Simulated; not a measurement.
A run. Input:

Input:
```yaml
crystal:
  lattice:
    - [4.1088835243, 0.0, 0.0]
    - [0.0, 4.9002971339, 0.0]
    - [0.0, 0.0, 2.6614328337]
  atoms:
    - { symbol: Os, position: [0.5, 0.5, 0.5] }
    - { symbol: Os, position: [0.0, 0.0, 0.0] }
    - { symbol: N, position: [0.3729055106, 0.9035592649, 0.5] }
    - { symbol: N, position: [0.6270944894, 0.0964407351, 0.5] }
    - { symbol: N, position: [0.8729055106, 0.5964407351, 0.0] }
    - { symbol: N, position: [0.1270944894, 0.4035592649, 0.0] }
kpoints:
  mp_grid: { grid: [10, 9, 15] }
basis: { xc_grid: 2 }
hamiltonian:
  xc: pbesol
  pseudopotentials: { kind: paw }
scf:
  occupations: { method: gaussian, width: 0.05 }
relax:
  f_tol: 0.002
  max_steps: 60
  cell: { stress_tol: 0.03 }
output: { eigenvalues: true }
```

Output (shortened):

```
Pseudopotential: Os, paw, valence charge 16
Pseudopotential: N, paw, valence charge 5
Functional definition: PBEsol
Crystal: 6 atoms, lattice volume = 53.587 Å³
Basis set: ecut = 420 eV, 1041 PW (Γ), exchange–correlation on 60×72×36 points (8 copies of the dense FFT grid, shifted against one another)
Bands: 32, of which v1, the nominal top of the filled ones, is band 26 counted from 1 (25 counted from 0)
Symmetry: 8 space group operations
Space group: Pnnm (ITA 58), of the structure as read, at distance tolerance 3.8e-5 Å
k-points: 240 of 1350
SCF 1 converged in 6 iterations: F = -24014.006124 eV  dr2 = 3.38e-8
relax step   1: F+E_penalty+E_count = -24014.00612379 eV  Δ(F+E_penalty+E_count) = +0.000e0 eV  max|allowed force component| = 2.521e-2 eV/Å  Δτ_max = 0.0000 Å  P = -0.012 GPa  Ω = 53.587 Å³  (6 SCF iters, dr2 threshold 1.00e-7 eV, accepted)
Crystal: 6 atoms, lattice volume = 53.584 Å³
SCF 2 converged in 6 iterations: F = -24014.006165 eV  dr2 = 1.24e-12
relax step   2: F+E_penalty+E_count = -24014.00616472 eV  Δ(F+E_penalty+E_count) = -4.093e-5 eV  max|allowed force component| = 1.584e-2 eV/Å  Δτ_max = 0.0004 Å  P = +0.026 GPa  Ω = 53.584 Å³  energy of the carried Pulay correction = +1.561e-5 eV  (6 SCF …
Crystal: 6 atoms, lattice volume = 53.588 Å³
SCF 3 converged in 6 iterations: F = -24014.006175 eV  dr2 = 1.55e-12
relax step   3: F+E_penalty+E_count = -24014.00617507 eV  Δ(F+E_penalty+E_count) = -1.035e-5 eV  max|allowed force component| = 2.683e-3 eV/Å  Δτ_max = 0.0005 Å  P = -0.028 GPa  Ω = 53.588 Å³  energy of the carried Pulay correction = -1.886e-6 eV  (6 SCF …
Crystal: 6 atoms, lattice volume = 53.583 Å³
SCF 4 converged in 7 iterations: F = -24014.006199 eV  dr2 = 1.32e-14
relax step   4: F+E_penalty+E_count = -24014.00619861 eV  Δ(F+E_penalty+E_count) = -2.354e-5 eV  max|allowed force component| = 2.322e-4 eV/Å  Δτ_max = 0.0001 Å  P = +0.009 GPa  Ω = 53.583 Å³  energy of the carried Pulay correction = +2.047e-5 eV  (7 SCF …
Crystal: 6 atoms, lattice volume = 53.583 Å³
SCF 5 converged in 8 iterations: F = -24014.006193 eV  dr2 = 5.32e-17
relax step   5: F+E_penalty+E_count = -24014.00619340 eV  Δ(F+E_penalty+E_count) = +5.203e-6 eV  max|allowed force component| = 2.340e-4 eV/Å  Δτ_max = 0.0000 Å  P = +0.009 GPa  Ω = 53.583 Å³  stress off target by 9.23e-2 GPa  SCF on the basis re-selected at …
Crystal: 6 atoms, lattice volume = 53.587 Å³
SCF 6 converged in 6 iterations: F = -24014.006168 eV  dr2 = 8.54e-13
relax step   6: F+E_penalty+E_count = -24014.00616830 eV  Δ(F+E_penalty+E_count) = +2.510e-5 eV  max|allowed force component| = 4.102e-5 eV/Å  Δτ_max = 0.0001 Å  P = -0.008 GPa  Ω = 53.587 Å³  energy of the carried Pulay correction = -2.893e-5 eV  (6 SCF …
Crystal: 6 atoms, lattice volume = 53.587 Å³
SCF 7 converged in 8 iterations: F = -24014.006192 eV  dr2 = 2.88e-16
relax step   7: F+E_penalty+E_count = -24014.00619229 eV  Δ(F+E_penalty+E_count) = -2.399e-5 eV  max|allowed force component| = 4.398e-5 eV/Å  Δτ_max = 0.0000 Å  P = -0.007 GPa  Ω = 53.587 Å³  stress off target by 1.23e-2 GPa  SCF on the basis re-selected at …
SCF converged after 8 iterations
Stability not checked: this state was not tested for a lower state beside it, because too few of the mixer's solves of this state at the end of the SCF gave a …
Free energy (F): -24014.006192 eV
Harris-Foulkes:  -24014.006192 eV  (|F-HF|=0.00e0)
Internal energy: -24014.004372 eV  (E = F + TS)
E sigma→0 (E₀):  -24014.005282 eV
Entropy (-TS):   -0.001820 eV (-0.303 meV/atom)
Fermi energy:    18.422408 eV
--- Per-component energies (eV) ---
  E_band       = -187.258332
  E_kinetic    = 1648.649005
  E_local      = -2555.025983  (includes V_loc(G=0)·N_el)
  E_nonlocal   = 185.861834
  E_hartree    = 951.458967
  E_xc         = -766.800966
  E_vxc        = -869.360670  (∫ρ·V_xc dr)
  E_paw        = -18249.290069  (= ΣΔE_a)
  E_vpaw       = -500.300704  (= ΣTr[D̂ρ^β])
  E_aug_tail   = 0.000252  (compensation charges beyond the density's cutoff)
  E_ewald      = -5229.465674
  E_core_change = 0.608261  (= ΣΔE_core)
  E_smearing   = -0.001820  (= −TS)
  E_closure    = 0.000000  (closes the sum)
  Σ components = -24014.006192   (vs F -24014.006192, Δ=0.00e0)
--- Forces (eV/Å), atoms counted from 1 ---
  atom   1  Os     0.00000000     0.00000000     0.00000000
  atom   2  Os     0.00000000     0.00000000     0.00000000
  atom   3  N     -0.00001294     0.00004398     0.00000000
  atom   4  N      0.00001294    -0.00004398     0.00000000
  atom   5  N     -0.00001294    -0.00004398     0.00000000
  atom   6  N      0.00001294     0.00004398     0.00000000
  max |Σ_I F_I| component: 0.00e0 eV/Å
--- Stress (GPa, compression-positive) ---
       -0.001661       0.000000       0.000000
        0.000000      -0.008427       0.000000
        0.000000       0.000000      -0.012277
  P = ⅓ Tr σ = -0.0075 GPa (-0.075 kbar)
--- Band table (eV; the first three rows and the last of 240) ---
  k-point 0: bands = ["-67.7630", "-67.7590", "-27.2335", "-27.2175", "-27.2046", "-27.1932", "-27.0266", "-26.9830", "-2.2751", "-1.2924", "6.1014", "6.5224", "8.9643", "9.7682", "11.4729", "11.8374", "12.0227", "13.0371", "14.7889", "15.2085", "15.2364", …
  k-point 1: bands = ["-67.7610", "-67.7571", "-27.2655", "-27.2500", "-27.2000", "-27.1888", "-27.0232", "-26.9806", "-2.2175", "-1.2517", "6.0869", "6.4765", "9.0579", "9.8508", "11.5995", "11.8295", "11.9160", "12.9678", "14.3034", "14.8495", "15.2479", …
  k-point 2: bands = ["-67.7555", "-67.7519", "-27.3555", "-27.3412", "-27.1867", "-27.1766", "-27.0133", "-26.9739", "-2.0504", "-1.1354", "6.0397", "6.3450", "9.3151", "10.0494", "11.4112", "11.9374", "12.1578", "12.8158", "13.4390", "14.0182", "15.1509", …
  k-point 239: bands = ["-67.7172", "-67.7172", "-27.9326", "-27.9326", "-27.0982", "-27.0982", "-26.9399", "-26.9399", "-0.6526", "-0.6526", "6.2410", "6.2410", "9.5619", "9.5619", "11.0527", "11.0527", "11.4912", "11.4912", "13.5333", "13.5333", "15.2443", …
--- Relaxed structure (5 steps of the walk, 5 accepted, 2 SCFs on fresh bases) ---
  F+E_penalty+E_count = -24014.00619229 eV   max|allowed force component| = 4.398e-5 eV/Å   (the final SCF, on the basis selected at the relaxed cell)
  cell:  # Å, volume = 53.5872 Å³
    - [4.108104003674248, 0.0, 0.0]
    - [0.0, 4.899686049313547, 0.0]
    - [0.0, 0.0, 2.662266598685221]
  atoms:
    - { symbol: Os, position: [0.5, 0.5, 0.5] }
    - { symbol: Os, position: [0.0, 0.0, 0.0] }
    - { symbol: N, position: [0.37269566026673473, 0.9034685729769322, 0.5] }
    - { symbol: N, position: [0.6273043397332653, 0.09653142702306777, 0.5] }
    - { symbol: N, position: [0.8726956602667346, 0.5965314270230678, -6.842277657836021e-49] }
    - { symbol: N, position: [0.12730433973326521, 0.4034685729769322, 0.0] }
```

Cost: around 2.5 core-minutes (rough) on shared cores.

The workflow started from a Materials Project entry (that database holds measured and hypothetical structures alike); the Crystallography Open Database copy checked does not list it. Its standing as an ambient phase is unchecked. The PBEsol relaxation kept the symmetry of its start; its stability against distortions is not shown here. No spin polarisation was allowed. Its formation energy is positive at this level, so the cell may be metastable or incomplete. Spin–orbit coupling is left out wherever it is not named.

Potentials: the later of the program's two PAW sets.

The program is a plane-wave DFT code.
